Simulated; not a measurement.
A: Hf (hcp, Mg type), a = b = 3.198 Å, c = 5.047 Å, α = β = 90.00°, γ = 120.00°
B: CaClF (space group P4/nmm), a = b = 3.867 Å, c = 6.874 Å, α = β = γ = 90.00°
C: YSi$_{2}$ (space group I4_1/amd), a = b = 3.9862 Å, c = 14.4758 Å, α = β = γ = 90.00°
D: SrMoO4 (space group I4_1/a), a = 5.4113 Å, b = 5.4113 Å, c = 11.9835 Å, α = 90.00°, β = 90.00°, γ = 90.00°

Scan: energy against volume (even scaling of the relaxed cell, atoms relaxed at each volume, symmetry kept). All come from one method, each on a k mesh of its own. All were relaxed with their symmetry unable to fall. Hf is run without spin polarisation. Spin-orbit coupling is left out. SrMoO4 is run without spin polarisation. The relaxation of SrMoO4 began in C2/c and ended in this group. The relaxation of YSi2 began in C2/c and ended in this group. This structure of YSi2 comes from the Materials Project and wasn't matched to a measured cell, so whether it has been observed is unchecked; the measured ambient cells at hand have space group No. 191. YSi2 is run without spin polarisation.

Rank these by bulk modulus at fixed cell shape (fitted) (lowest first), as r2SCAN (plane waves to 500 eV, PAW, scalar-relativistic) gives it.

B (58.4 GPa), D (73.6 GPa), C (91.6 GPa), A (111 GPa)

(A scan under strain: stresses follow from slopes of the energy per volume, elastic moduli from its curvatures.)
